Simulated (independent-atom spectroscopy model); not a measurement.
# X-ray reflectivity of TiO₂ / Zr / MgO / GaAs

Calculated: specular X-ray reflectivity by Parratt recursion with Névot-Croce roughness and Henke factors; no beam divergence or background; θ is the grazing angle of incidence, not 2θ. Photon energy 8047.8 eV; layers from the top.

| layer | density (g/cm³) | thickness (nm) | roughness of its top (nm) |
| --- | --- | --- | --- |
| TiO₂ | 4.09 | 9.52 | 0.38 |
| Zr | 6.07 | 34.1 | 0.73 |
| MgO | 3.52 | 27.5 | 0.17 |
| GaAs | 5.32 | substrate | 0.87 |

(θ (°), log₁₀ R): (0.060, -0.01), (0.070, -0.01), (0.080, -0.01), (0.090, -0.01), (0.100, -0.02), (0.110, -0.02), (0.120, -0.02), (0.130, -0.02), (0.140, -0.02), (0.150, -0.03), (0.160, -0.03), (0.170, -0.03), (0.180, -0.03), (0.190, -0.04), (0.200, -0.04), (0.210, -0.04), (0.220, -0.05), (0.230, -0.05), (0.240, -0.06), (0.250, -0.07), (0.260, -0.07), (0.270, -0.08), (0.280, -0.10), (0.290, -0.12), (0.300, -0.14), (0.310, -0.19), (0.320, -0.27), (0.330, -0.45), (0.340, -0.88), (0.350, -2.02), (0.360, -1.48), (0.370, -1.69), (0.380, -3.66), (0.390, -1.88), (0.400, -1.61), (0.410, -1.65), (0.420, -1.72), (0.430, -1.80), (0.440, -2.00), (0.450, -2.07), (0.460, -1.73), (0.470, -1.48), (0.480, -1.43), (0.490, -1.56), (0.500, -1.85), (0.510, -2.14), (0.520, -2.06), (0.530, -1.89), (0.540, -1.84), (0.550, -1.85), (0.560, -1.86), (0.570, -1.87), (0.580, -1.94), (0.590, -2.12), (0.600, -2.46), (0.610, -2.75), (0.620, -2.48), (0.630, -2.23), (0.640, -2.14), (0.650, -2.21)

The reflectivity stays below one half from 0.33° on. Away from its ends the grid shows 5 minima deeper than 0.02 in log₁₀ R, and log₁₀ R is -2.2 at 0.65°.
